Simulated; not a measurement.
Ta$_{2}$CF$_{2}$:
```yaml
crystal:
  lattice:
    - [3.20698, 0.00000, 0.00000]
    - [-1.60349, 2.77733, 0.00000]
    - [0.00000, 0.00000, 36.00000]
  atoms:
    - { symbol: F, position: [0.33333, 0.66667, 0.43087] }
    - { symbol: Ta, position: [0.66667, 0.33333, 0.46978] }
    - { symbol: C, position: [0.00000, 0.00000, 0.50000] }
    - { symbol: Ta, position: [0.33333, 0.66667, 0.53022] }
    - { symbol: F, position: [0.66667, 0.33333, 0.56913] }
```
Free-standing layer in the xy plane with vacuum along z and no interaction between images.

Relaxed with PBE.

Q: Decompose the optical modes at Γ and say which are infrared and Raman allowed.

A: Point group -3m: 2A1g + 2A2u + 2Eg + 2Eu. Infrared: A2u, Eu. Raman: A1g, Eg.

Q: Assign frequencies (DFPT, DFT-PBE with PAW potentials).

A: Eg 148, Eu 171, Eg 188, A1g 196, A2u 382, A1g 408, A2u 563, Eu 761 cm⁻¹.

Space group P-3m1 (M2XT2 MXene (fcc sites)-type). The layer was typed in or built on a layer type; whether it exists free-standing was not checked. The PBE relaxation kept the symmetry of its start; its stability against distortions is not shown here. No spin polarisation was allowed. As this level gives no gap, phonon frequencies hold no LO–TO term and depend on the k-mesh and smearing (Fermi–Dirac, 0.1 eV here). Spin–orbit coupling is left out wherever it is not named.

Potentials: the later of the program's two PAW sets.
